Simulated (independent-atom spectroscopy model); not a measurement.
## Microprobe k-ratios of Ga₃Pt₅

Material: Ga₃Pt₅, density 16.678 g/cm³ (from a cell in the Crystallography Open Database). k-ratios are calculated against notional pure-element standards by Monte Carlo with 8000 tracks; absorption is included, secondary fluorescence is not, and H to Be give no line.

Beam 15 keV at normal incidence, take-off angle 40°.

```
 line  mass share (%)  k-ratio  k / mass fraction  escaping fraction  mean depth (nm)
Ga Lα            17.7    0.131               0.74               0.45              120
Pt Mα            82.3    0.745               0.90               0.72              110
```

Run: 0.56 s of CPU time on 1 thread of Intel(R) Xeon(R) Processor @ 2.60GHz (shared host), peak memory 0.87 GiB. The time includes the standards where they had not yet been cached.
